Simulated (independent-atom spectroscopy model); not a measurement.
## X-ray reflectivity of Ta / Sn / Au / GaN

Model calculation of the specular X-ray reflectivity by Parratt recursion with Névot-Croce roughness and Henke factors; no beam divergence or background; θ is the grazing angle of incidence, not 2θ. Photon energy 10000 eV; layers from the top.

```tsv
layer	density (g/cm³)	thickness (nm)	roughness of its top (nm)
Ta	15.87	3.53	0.4
Sn	7.01	3.66	0.9
Au	18.25	7.74	0.55
GaN	6.15	substrate	0.68
```

```
θ (°)  log₁₀ R
  0.1    -0.04
 0.15    -0.06
  0.2    -0.09
 0.25    -0.13
  0.3    -0.19
 0.35    -0.34
  0.4    -1.00
 0.45    -0.92
  0.5    -0.67
 0.55    -0.93
  0.6    -1.45
 0.65    -1.61
  0.7    -1.63
 0.75    -1.98
  0.8    -3.12
 0.85    -3.00
  0.9    -2.49
 0.95    -2.59
    1    -2.96
 1.05    -3.05
  1.1    -2.91
 1.15    -3.01
  1.2    -3.51
 1.25    -5.24
  1.3    -3.87
 1.35    -3.56
  1.4    -3.61
 1.45    -3.78
  1.5    -3.79
 1.55    -3.74
  1.6    -3.84
 1.65    -4.17
  1.7    -4.76
 1.75    -4.91
  1.8    -4.64
 1.85    -4.61
  1.9    -4.68
 1.95    -4.69
    2    -4.67
 2.05    -4.74
  2.1    -4.94
 2.15    -5.27
  2.2    -5.51
 2.25    -5.52
  2.3    -5.50
 2.35    -5.53
  2.4    -5.55
 2.45    -5.56
  2.5    -5.61
 2.55    -5.74
  2.6    -5.93
 2.65    -6.13
  2.7    -6.26
 2.75    -6.32
  2.8    -6.38
 2.85    -6.42
  2.9    -6.46
 2.95    -6.51
    3    -6.60
 3.05    -6.74
```

The reflectivity stays below one half from 0.35° on. Away from its ends the grid shows 7 minima deeper than 0.02 in log₁₀ R, and log₁₀ R is -6.7 at 3.05°.
